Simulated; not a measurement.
ZnCu₂GeS₄:
```cif
data_Cu4Ge2S8Zn2
_chemical_formula_sum 'Cu4 Zn2 Ge2 S8'
_space_group_name_H-M_alt 'I-4'
_space_group_IT_number 82
_space_group_name_Hall 'I -4'
_cell_length_a 5.35557
_cell_length_b 5.35557
_cell_length_c 10.55926
_cell_angle_alpha 90.000
_cell_angle_beta 90.000
_cell_angle_gamma 90.000
loop_
_atom_site_label
_atom_site_type_symbol
_atom_site_symmetry_multiplicity
_atom_site_Wyckoff_symbol
_atom_site_fract_x
_atom_site_fract_y
_atom_site_fract_z
_atom_site_occupancy
Cu1 Cu 2 a 0.00000 0.00000 0.00000 1
Cu2 Cu 2 c 0.00000 0.50000 0.25000 1
Zn1 Zn 2 d 0.50000 0.00000 0.25000 1
Ge1 Ge 2 b 0.00000 0.00000 0.50000 1
S1 S 8 g 0.23959 0.24444 0.37801 1
```
(The calculation used a cell of 8 atoms; values per cell refer to that cell.)

Relaxed at zero pressure with DFT-HSE06 with PAW potentials.

The volume is raised by 3 % and shape and atoms relax at that volume. What pressure results, and how do the axes share the change?

-2.1 GPa; a 1.0 %, b 1.0 %, c 0.9 %; the energy rises by 4 meV/atom.

The gap sampled on the k-mesh is 2.00 eV before. And after?

1.90 eV.

Give the new structure.


Space group I-4 (No. 82); a = b = 5.411 Å, c = 10.655 Å, α = β = γ = 90.00°

| atom | site | symmetry | x | y | z |
|---|---|---|---|---|---|
| Cu | 2a | -4.. | 0.0000 | 0.0000 | 0.0000 |
| Cu | 2c | -4.. | 0.0000 | 0.5000 | 0.2500 |
| Zn | 2d | -4.. | 0.5000 | 0.0000 | 0.2500 |
| Ge | 2b | -4.. | 0.0000 | 0.0000 | 0.5000 |
| S | 8g | 1 | 0.2387 | 0.2429 | 0.3783 |

The phase is kept; no other phase was compared at this pressure.

Symmetry was held in the HSE06 relaxation. No spin polarisation was allowed. Scalar-relativistic: spin–orbit coupling is off unless named, which matters more the heavier the elements.

Potentials: the later of the program's two PAW sets.
